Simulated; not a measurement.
Mg3Sb2:
```
Mg3Sb2
1.0
    4.56806     0.00000     0.00000
   -2.28403     3.95606     0.00000
    0.00000     0.00000     7.24331
Sb Mg
2 3
Cartesian
  0.00000   2.63737   1.65671
  2.28403   1.31869   5.58660
  0.00000   0.00000   0.00000
  0.00000   2.63737   4.58969
  2.28403   1.31869   2.65362
```

Relaxed with r²SCAN. Special points in fractions of this cell's reciprocal vectors: Γ (0.000, 0.000, 0.000); M (0.500, 0.000, 0.000); K (0.333, 0.333, 0.000); A (0.000, 0.000, 0.500); L (0.500, 0.000, 0.500); H (0.333, 0.333, 0.500).

Q: List the band energies nearest the valence-band maximum at these points for DFT-r²SCAN with spin–orbit coupling with PAW potentials.

A: In eV from the valence-band maximum; about four levels below and three above (degenerate sets whole), none deeper than 8.9 eV; points with the same levels are listed once.

```
k                    below                above
-  -----------------------  -------------------
Γ    -0.32 -0.32 0.00 0.00  1.69 1.69 1.70 1.70
M  -2.31 -2.31 -1.06 -1.06  0.71 0.71 2.35 2.35
K  -2.70 -2.70 -2.60 -2.60  0.49 0.49 4.48 4.48
A  -0.76 -0.76 -0.67 -0.67  2.20 2.20 2.38 2.38
L  -1.68 -1.68 -1.62 -1.62  0.80 0.80 1.58 1.58
H  -1.21 -1.21 -1.10 -1.10  2.13 2.13 2.14 2.14
```

Space group P-3m1 (La2O3 or Ni2Al3 type). The r²SCAN relaxation kept the symmetry of its start.

Potentials: the later of the program's two PAW sets.
